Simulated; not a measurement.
CsCl in the wurtzite structure (no longer in that coordination), relaxed with r2SCAN, was run under altered settings. All numbers are computed, without spin polarisation but where a row says otherwise.

```yaml
crystal:
  lattice:
    - [5.93878, 0.00000, 0.00000]
    - [-2.96939, 5.14314, 0.00000]
    - [0.00000, 0.00000, 6.95441]
  atoms:
    - { symbol: Cs, position: [0.33333, 0.66667, 0.93749] }
    - { symbol: Cs, position: [0.66667, 0.33333, 0.43749] }
    - { symbol: Cl, position: [0.33333, 0.66667, 0.43751] }
    - { symbol: Cl, position: [0.66667, 0.33333, 0.93751] }
```

The base run's other keys:
```yaml
kpoints:
  mp_grid: { grid: [3, 3, 2] }
hamiltonian:
  xc: hse06
scf:
  occupations: { method: fixed }
  n_extra_bands: 5
```

It takes 11 iterations with 4139 plane waves at 420 eV and 6 k points, and leaves a mean stress of +0.11 GPa. The gap over this mesh is 5.670 eV.

Outcomes, with energy and stress as changes against the base:
```
                                 setting            outcome  ΔF (meV/atom)  Δ mean stress (GPa)  gap on the mesh (eV)  iterations
PBE hybrid, exx coeff 1.5, omega 0.5 1/Å            refused              –                    –                     –           –
               scf.exx.max_outer_iter: 1            refused              –                    –                     –           –
         kpoints.mp_grid.grid: [2, 4, 6]  converged, warned           -2.3                  0.0                 5.670          13
magnetization.initial_magnetization: 0.5            refused              –                    –                     –           –
```
A dash marks a value that wasn't obtained or can't be compared. Stress is positive in compression. Its mean hides that meshes of lower symmetry stress the axes unequally. The base's mesh is coarse for a hybrid, so its own values aren't converged.

- PBE hybrid, exx coeff 1.5, omega 0.5 1/Å. The input is refused before any iteration. Error: invalid value for `hamiltonian.xc.exx.coeff`: must be finite and in (0, 1]; got 1.5
- scf.exx.max_outer_iter: 1. The program doesn't start. Error: invalid value for `scf.exx.max_outer_iter`: an exchange loop that starts behind the semilocal warm-up accepts no state before cycle 2, and this deck runs one: type 2 or more, or drop the key
- kpoints.mp_grid.grid: [2, 4, 6]. The free energy moves by -2.3 meV an atom, the mean stress by 0.0 GPa and the gap on the mesh by 0.000 eV (to 5.670). The mesh breaks the crystal's symmetry, so the stress, and any force that symmetry no longer fixes, lose it too. Warned: slots ram shed, symmetry narrowed by mesh.
- magnetization.initial_magnetization: 0.5. It is rejected at once. Error: inconsistent input (scf.occupations.method, magnetization): a σ = 0 step fill (method: fixed, or a smearing width below the step floor) with no hard lock on the total moment puts the same N_el/2 bands in each spin channel, which gives a total moment of zero, but the starting moments sum to +0.5000 μB […]

Spin-orbit coupling is left out.

The program warns that its thresholds are loose for a hybrid's stress.

The meshes of the hybrids are coarse, so their gaps aren't converged to the digits shown.
